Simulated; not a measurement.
An input:

Input:
```yaml
crystal:
  lattice:
    - [-3.912675198, 3.912675198, 3.912675198]
    - [3.912675198, -3.912675198, 3.912675198]
    - [3.912675198, 3.912675198, -3.912675198]
  atoms:
    - { symbol: V, position: [0.0, 0.0, 0.0] }
    - { symbol: Tl, position: [0.5, 0.5, 0.0] }
    - { symbol: Tl, position: [0.0, 0.5, 0.5] }
    - { symbol: Tl, position: [0.5, 0.0, 0.5] }
    - { symbol: Se, position: [0.6632672343, 0.6632672343, 0.6632672343] }
    - { symbol: Se, position: [0.3367327657, 0.0, 0.0] }
    - { symbol: Se, position: [0.0, 0.0, 0.3367327657] }
    - { symbol: Se, position: [0.0, 0.3367327657, 0.0] }
kpoints:
  mp_grid: { grid: [5, 5, 5] }
  band_path:
    path:
      - [[0.0, 0.0, 0.0], [0.5, -0.5, 0.5], [0.0, 0.0, 0.5], [0.0, 0.0, 0.0], [0.25, 0.25, 0.25], [0.5, -0.5, 0.5]]  # Γ-H-N-Γ-P-H
      - [[0.25, 0.25, 0.25], [0.0, 0.0, 0.5]]  # P-N
      - [VBM, CBM]
    npoints: 18
hamiltonian:
  xc: r2scan
  pseudopotentials: { kind: paw }
scf:
  n_extra_bands: 16
  convergence: { dr2_threshold: 0.0000000001 }
  occupations: { method: fixed }
checkpoint: { write: static.run }
output:
  forces: true
  stress: true
  eigenvalues: true
  cutoff_correction: 700 eV
  dos:
    e_range: [-15.0, 12.0]
    de: 0.05
    nscf_kmesh: { grid: [8, 8, 8] }
    projected: { site_lists: { cell: [Se, Tl, V] } }
```

Task: How many symmetry operations and irreducible k-points will the run report?

Result: 24 operations, 10 of 125 k-points.

Task: With a cutoff of 500 eV, how many plane waves at Γ?

Result: 6051.

It took around 5 core-minutes (rough) on shared server cores.

Space group I-43m. The workflow started from a Materials Project entry (that database holds measured and hypothetical structures alike); the Crystallography Open Database copy checked does not list it. Whether it is the stable phase at ambient conditions was not checked. The r²SCAN relaxation kept the symmetry of its start; whether a distortion lowers the energy is not shown. No spin polarisation was allowed. Scalar-relativistic: spin–orbit coupling is off unless named, which matters more the heavier the elements.

Potentials: the later of the program's two PAW sets.

The program is a plane-wave DFT code.
